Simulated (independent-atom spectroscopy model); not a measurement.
## ThCl₄: X-ray fluorescence

Material: ThCl₄, density 4.619 g/cm³ (from a cell in the Crystallography Open Database). Calculated with the Sherman equation for a thick sample under monochromatic light: primary fluorescence only, ideal detector. Only a fixed set of main lines is modelled (Kα, Kβ; from Sc Lℓ, Lη, Lα, Lβ1-4,6,15, Lγ1-3; from Gd Mα and Mβ, which are rough), and Siegbahn partners within 80 eV are merged at their weighted mean. Lines under 1 keV or 0.3 % are left out.

Input settings:

```yaml
task: "xrf"
elements: ["Th", "Cl"]
counts: [1, 4]
density: 4.619   # g/cm^3
photon_energy: 30.0   # keV
incidence_angle: 45   # deg
take_off_angle: 45   # deg
```

Conditions: 30 keV photons, incidence 45°, take-off 45° from the surface.

| energy (keV) | assignment | relative intensity | depth (μm) |
| --- | --- | --- | --- |
| 2.996 | Th Mα1,2 | 1.8 | 1.5 |
| 3.147 | Th Mβ | 1.4 | 1.6 |
| 11.118 | Th Lℓ | 5.0 | 13 |
| 12.809 | Th Lα2 | 11.1 | 17 |
| 12.968 | Th Lα1 | 100.0 | 17 |
| 14.511 | Th Lη | 2.3 | 21 |
| 14.970 | Th Lβ6 | 2.2 | 22 |
| 15.619 | Th Lβ2,15 | 31.5 | 23 |
| 15.641 | Th Lβ4 | 9.6 | 23 |
| 16.202 | Th Lβ1 | 99.0 | 25 |
| 16.426 | Th Lβ3 | 5.7 | 15 |
| 18.980 | Th Lγ1 | 17.9 | 20 |
| 19.304 | Th Lγ2 | 2.3 | 21 |
| 19.505 | Th Lγ3 | 2.4 | 21 |

The depth is the 1/e sampling depth of each line in this geometry.

No peak is listed for Cl: its lines are not excited, lie outside the range or fall under the cut.
